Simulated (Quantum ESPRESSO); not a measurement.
```xyz
8
Lattice="-3.9194 3.9194 3.9194 3.9194 -3.9194 3.9194 3.9194 3.9194 -3.9194" Properties=species:S:1:pos:R:3 pbc="T T T"
V      0.0000     0.0000     0.0000
Tl     0.0000     0.0000     3.9194
Tl     3.9194     0.0000     0.0000
Tl     0.0000     3.9194     0.0000
Se     2.6016     2.6016     2.6016
Se    -1.3178     1.3178     1.3178
Se     1.3178     1.3178    -1.3178
Se     1.3178    -1.3178     1.3178
```
The geometry is a computed Materials Project entry, not a measured one. It is Tl3VSe4 in I-43m; whether this form has been observed was not checked. Stability against distortions was not tested. Forces on the atoms reach 0.13 eV/Å at this level. The run has no spin polarisation.

A lattice sum over point charges, one formal value an element (Tl +1, V +5, Se -2), with no Sternheimer factor, costs far less than a self-consistent run. Taken along the main axis of each site's self-consistent tensor, it gives:

```
site                   V along that axis, point charges (a.u.)
---------------------  ---------------------------------------
Tl (atoms 2, 3, 4)                                       0.003
Se (atoms 5, 6, 7, 8)                                    0.104
```

Q: How do the values of a PBE PAW density (pw.x of a modified build of Quantum ESPRESSO, JTH datasets) with the all-electron reconstruction of Petrilli and co-workers compare?

A: 
| site | Vzz, PAW (a.u.) | PAW over point charges |
|---|---|---|
| Tl | -0.957 | – |
| Se | -0.602 | -5.8 |
Along that axis the sign differs on Se.  Cores are frozen. Tl, Se had no test against all-electron runs. Spin–orbit coupling is left out, a limit on Tl.
